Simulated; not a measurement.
LiCl:
```xyz
2
Lattice="0.0000 2.5572 2.5572 2.5572 0.0000 2.5572 2.5572 2.5572 0.0000" Properties=species:S:1:pos:R:3 pbc="T T T"
Li     0.0000     0.0000     0.0000
Cl     2.5572     2.5572     2.5572
```

Relaxed with HSE06. Special points in fractions of this cell's reciprocal vectors: Γ (0.000, 0.000, 0.000); X (0.500, 0.000, 0.500); U (0.625, 0.250, 0.625); K (0.375, 0.375, 0.750); L (0.500, 0.500, 0.500); W (0.500, 0.250, 0.750).

Q: List the band energies nearest the valence-band maximum at these points for HSE06 in a plane-wave PAW code.

A: In eV from the valence-band maximum; about four levels below and three above (degenerate sets whole), none deeper than 8.9 eV; points with the same levels are listed once.

```json
[
 {"k": "Γ", "below": "0.00 0.00 0.00", "above": "7.78 13.37 13.37 13.37"},
 {"k": "X", "below": "-3.16 -1.21 -1.21", "above": "9.28 9.58 14.23"},
 {"k": "U", "below": "-2.70 -1.94 -0.91", "above": "9.47 11.41 13.10"},
 {"k": "L", "below": "-3.09 -0.29 -0.29", "above": "8.13 10.97 10.97"},
 {"k": "W", "below": "-2.31 -2.31 -1.16", "above": "11.04 11.70 11.94 11.94"}
]
```

Space group Fm-3m (rock salt). Symmetry was held in the HSE06 relaxation. The hybrid was solved on a coarse mesh, the path and, where they were found, the r²SCAN edge points; its band edges are the extreme levels among these.

Potentials: the later of the program's two PAW sets.
